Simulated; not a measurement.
Ta2CF2:
```
CELL_PARAMETERS angstrom
      3.19339     0.00000     0.00000
     -1.59670     2.76556     0.00000
      0.00000     0.00000    36.00000
ATOMIC_POSITIONS crystal
  F  0.33333 0.66667 0.43197
  Ta 0.66667 0.33333 0.47010
  C  0.00000 0.00000 0.50000
  Ta 0.33333 0.66667 0.52990
  F  0.66667 0.33333 0.56803
```
The layer is periodic in x and y and isolated along z.

Relaxed with r²SCAN+D4.

Tabulate the total density of states from r²SCAN+D4 in a plane-wave PAW code.

States/eV per cell of 5 atoms, means over 0.25 eV bins, energy of the bin centre from the Fermi level.

```csv
E (eV),total
-7.90,1.39
-7.65,0.00
-7.40,0.00
-7.15,0.00
-6.90,0.00
-6.65,4.14
-6.40,3.61
-6.15,3.98
-5.90,2.85
-5.65,5.40
-5.40,4.02
-5.15,0.00
-4.90,0.00
-4.65,0.00
-4.40,0.00
-4.15,0.38
-3.90,0.66
-3.65,0.74
-3.40,0.81
-3.15,0.90
-2.90,1.02
-2.65,1.39
-2.40,0.91
-2.15,0.60
-1.90,0.61
-1.65,1.61
-1.40,1.11
-1.15,0.87
-0.90,0.85
-0.65,0.72
-0.40,1.59
-0.15,1.16
0.10,1.01
0.35,0.94
0.60,0.92
0.85,1.05
1.10,3.04
1.35,2.91
1.60,5.96
1.85,5.00
2.10,4.31
2.35,5.24
2.60,3.02
2.85,3.62
3.10,2.18
3.35,2.22
```

Space group P-3m1 (M2XT2 MXene (fcc sites)-type). The layer was typed in or built on a layer type; whether it exists free-standing was not checked. The r²SCAN+D4 relaxation kept the symmetry of its start; whether a distortion lowers the energy is not shown. No spin polarisation was allowed. Scalar-relativistic: spin–orbit coupling is off unless named, which matters more the heavier the elements.

Potentials: the later of the program's two PAW sets.
